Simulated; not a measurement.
Here is the system:

ZrSiO4:
```
ZrSiO4
1.0
   -3.31180     3.31180     2.99425
    3.31180    -3.31180     2.99425
    3.31180     3.31180    -2.99425
Zr Si O
2 2 8
Direct
  0.00000   0.00000   0.00000
  0.75000   0.25000   0.50000
  0.50000   0.50000   0.00000
  0.25000   0.75000   0.50000
  0.13689   0.32093   0.81597
  0.07093   0.75496   0.68403
  0.50496   0.32093   0.18403
  0.07093   0.38689   0.31597
  0.61311   0.92907   0.68403
  0.67907   0.86311   0.18403
  0.24504   0.92907   0.31597
  0.67907   0.49504   0.81597
```

This is the r²SCAN-relaxed structure. Tensor components refer to the Cartesian frame of this cell.

**Question.** All from DFT-r²SCAN with PAW potentials, unless another level is named. Give the formation energy from the elements (no fitted shifts).

**Answer.** -3397 meV/atom.

**Question.** Next, the smallest direct gap on the standard path?

**Answer.** 5.46 eV.

**Question.** And the band gap?

**Answer.** 5.23 eV (indirect).

**Question.** What about the conduction-band minimum?

**Answer.** off the standard path, at k = (0.177, 0.344, 0.240).

Space group I4_1/amd. The cell was relaxed with r²SCAN under the symmetry of its start. The run is not spin-polarised. The references are the lowest solids computed at this level, not always the standard phases (solids in place of the gases). Scalar-relativistic: spin–orbit coupling is off unless named, which matters more the heavier the elements.

Potentials: the later of the program's two PAW sets.
